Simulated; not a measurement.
Data:

IrC:
```
IrC
1.0
    0.00000     2.17608     2.17608
    2.17608     0.00000     2.17608
    2.17608     2.17608     0.00000
Ir C
1 1
Direct
  0.00000   0.00000   0.00000
  0.50000   0.50000   0.50000
```

This is the PBEsol-relaxed structure.

Q: All from PBEsol (plane waves, PAW), unless another level is named. Estimate the electronic character.

A: metallic (no gap).

Q: Predict the formation energy from the elements (no fitted shifts).

A: 1.40 eV/atom.

Q: Give the density of states at the Fermi level.

A: 2.1 states/eV per atom (mean over ±0.08 eV).

Q: Predict the gap with spin–orbit coupling.

A: none (metallic).

Space group Fm-3m (rock salt). The start of the workflow was typed in or built on a structure type; neither database checked (COD, Materials Project) lists it. Whether it is the stable phase at ambient conditions was not checked. The cell was relaxed with PBEsol under the symmetry of its start. At this level the phase is dynamically unstable (imaginary phonons). No spin polarisation was allowed. Its formation energy is positive at this level, so the cell may be metastable or incomplete. The references are the lowest solids computed at this level, not always the standard phases. Scalar-relativistic: spin–orbit coupling is off unless named, which matters more the heavier the elements.

Potentials: the earlier of the program's two PAW sets. The files were generated under PBE; for other functionals the program regenerates the frozen cores, and for LDA and PBEsol the local potential too.
